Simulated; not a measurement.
What DFT gives for YHg

```
Y Hg
1.0
     3.89941    0.00000    0.00000
     0.00000    3.89941    0.00000
     0.00000    0.00000    3.89941
Y Hg
1 1
Direct
  0.00000 0.00000 0.00000
  0.50000 0.50000 0.50000
```

Method: r2SCAN, no spin polarisation; PAW, plane waves to 500 eV, 9×9×9 Γ-centred mesh, gaussian occupations (width 0.0211 eV), atoms fixed.

(1) What do density and ELF say about some of the short contacts?

(2) What happens at the Fermi level?

(3) What does the stress say?

(4) Give the Bader charges.

Origin: a known structure type with other elements, at an estimated volume, so it need not be a known compound.

## Answers

(1) Y–Hg at 3.38 Å: least valence density 0.12 e/Å³ and ELF 0.13 there. Y–Y at 3.90 Å: least valence density 0.06 e/Å³ and ELF 0.14 there. Hg–Hg at 3.90 Å: least valence density 0.09 e/Å³ and ELF 0.28 there. These are pseudo-fields; inside the PAW spheres they differ from the all-electron ones.

(2) It is a metal, with about 1.6 states/eV a cell as the mean within 0.25 eV of the Fermi level.

(3) The pressure is -7.9 GPa (compression positive), so with the atoms held at these fractions the cell would first shrink.

(4) Bader charges in e: Y +1.65, Hg -1.65. In the mean Y gives up most and Hg takes most.

Cost: the run behind this (2 atoms in its input) took 21 s (wall time) on one thread (processor not recorded). The program was a development build.
